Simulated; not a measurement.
Formation energies at 0 K from DFT-PBE with PAW potentials, against the elements in the same set-up, with no fitted corrections:

| phase | ΔH_f (eV/atom) |
|---|---|
| Mo3Ir, Cu3Au type | -0.010 |
| MoIr, L1₀ or tetragonal B2 | -0.307 |

Question: Is MoIr3, Cu3Au type stable against these phases and the elements? Estimate its formation energy too.

Answer: Its ΔH_f is -0.273 eV/atom. The lowest competing mixture is 0.50 MoIr + 0.50 Ir (fractions of atoms) at -0.154 eV/atom, so it lies 120 meV/atom below it and is stable within this set. All three compounds in this set are constructed cells, not crystals taken from a database. Other structures, at these or other compositions, could lie lower and change the result.

Constructed cells (a structure type filled with these elements, in neither database checked): MoIr3, Cu3Au type; Mo3Ir, Cu3Au type. Typed or built starts, not in the databases checked: MoIr, L1₀ or tetragonal B2. All cells were relaxed under the symmetry of their starts (and spin orders); stability against distortions was not tested throughout. Named crystals with no word on spin ran without spin polarisation. Scalar-relativistic: spin–orbit coupling is off unless named, which matters more the heavier the elements.

Potentials: the earlier of the program's two PAW sets.

Formation energies count from the lowest solids of the elements computed at the same level, not from gases.
